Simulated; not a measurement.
A starting guess for ZrIr:

```xyz
2
Lattice="0.0000 2.6528 2.6528 2.6528 0.0000 2.6528 2.6528 2.6528 0.0000" Properties=species:S:1:pos:R:3 pbc="T T T"
Ir     0.0000     0.0000     0.0000
Zr     2.6528     2.6528     2.6528
```

What pressure does PBEsol in a plane-wave PAW code find here?

5.9 GPa.

Cell and atoms are relaxed under the start's symmetry. What changes?

The volume grows by 3.3 % and the energy changes by -11 meV/atom; space group Fm-3m. Structure at the end of this first relaxation, on a coarse k-mesh:
```xyz
2
Lattice="0.0000 2.6817 2.6817 2.6817 0.0000 2.6817 2.6817 2.6817 0.0000" Properties=species:S:1:pos:R:3 pbc="T T T"
Ir     0.0000     0.0000     0.0000
Zr     2.6817     2.6817     2.6817
```

The start of the workflow was typed in or built on a structure type; neither database checked (COD, Materials Project) lists it. COD files the formula under space group No. 221. Whether it is the stable phase at ambient conditions was not checked. The PBEsol relaxation kept the symmetry of its start; its stability against distortions is not shown here. No spin polarisation was allowed. Spin–orbit coupling is left out wherever it is not named.

Potentials: the earlier of the program's two PAW sets. The files were generated under PBE; for other functionals the program regenerates the frozen cores, and for LDA and PBEsol the local potential too.
